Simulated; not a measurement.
Input:

InAs:
```cif
data_As4In4
_chemical_formula_sum 'As4 In4'
_space_group_name_H-M_alt 'Fm-3m'
_space_group_IT_number 225
_space_group_name_Hall '-F 4 2 3'
_cell_length_a 5.75027
_cell_length_b 5.75027
_cell_length_c 5.75027
_cell_angle_alpha 90.000
_cell_angle_beta 90.000
_cell_angle_gamma 90.000
loop_
_atom_site_label
_atom_site_type_symbol
_atom_site_symmetry_multiplicity
_atom_site_Wyckoff_symbol
_atom_site_fract_x
_atom_site_fract_y
_atom_site_fract_z
_atom_site_occupancy
As1 As 4 a 0.00000 0.00000 0.00000 1
In1 In 4 b 0.50000 0.50000 0.50000 1
```
(The calculation used a cell of 2 atoms; values per cell refer to that cell.)

This is the PBE-relaxed structure.

Question: All from DFT-PBE with PAW potentials, unless another level is named. Estimate the Poisson's ratio.

Answer: 0.31.

Question: What about the highest zone-centre frequency?

Answer: 108 cm⁻¹.

A made-up cell: these elements were put on the sites of a structure type; the Crystallography Open Database copy checked does not list it. It is not the phase usual at ambient conditions (space group No. 216). The cell was relaxed with PBE under the symmetry of its start; of distortions, only those at the zone centre were tested. The volume moved by 17 % from the start of the relaxation. As this level gives no gap, phonon frequencies hold no LO–TO term and depend on the k-mesh and smearing (Fermi–Dirac, 0.1 eV here).

Potentials: the later of the program's two PAW sets.
